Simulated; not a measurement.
Si:
```cif
data_Si4
_chemical_formula_sum 'Si4'
_space_group_name_H-M_alt 'P63/mmc'
_space_group_IT_number 194
_space_group_name_Hall '-P 6c 2c'
_cell_length_a 3.82521
_cell_length_b 3.82521
_cell_length_c 6.32354
_cell_angle_alpha 90.000
_cell_angle_beta 90.000
_cell_angle_gamma 120.000
loop_
_atom_site_label
_atom_site_type_symbol
_atom_site_symmetry_multiplicity
_atom_site_Wyckoff_symbol
_atom_site_fract_x
_atom_site_fract_y
_atom_site_fract_z
_atom_site_occupancy
Si1 Si 4 f 0.33333 0.66667 0.06298 1
```

Relaxed with PBEsol.

Q: Give the optical modes at the zone centre with their infrared activity from DFPT, plane-wave PAW PBEsol.

A: Transverse frequencies, without the LO–TO term; a row sums one degenerate level.

| ω (cm⁻¹) | degeneracy | IR ((D/Å)²/amu) | activity |
|---|---|---|---|
| 94 | 2 | 0.00 | IR-inactive |
| 369 | 1 | 0.00 | IR-inactive |
| 411 | 1 | 0.00 | IR-inactive |
| 488 | 2 | 0.00 | IR-inactive |
| 503 | 2 | 0.00 | IR-inactive |
| 503 | 1 | 0.00 | IR-inactive |

Space group P6_3/mmc. The first step of the workflow began from a Materials Project structure, measured or hypothetical; the Crystallography Open Database copy checked does not list it. It is not the phase usual at ambient conditions (space group No. 227). The cell was relaxed with PBEsol under the symmetry of its start; phonons on a q-mesh show no instability.

Potentials: the earlier of the program's two PAW sets. The files were generated under PBE; for other functionals the program regenerates the frozen cores, and for LDA and PBEsol the local potential too.
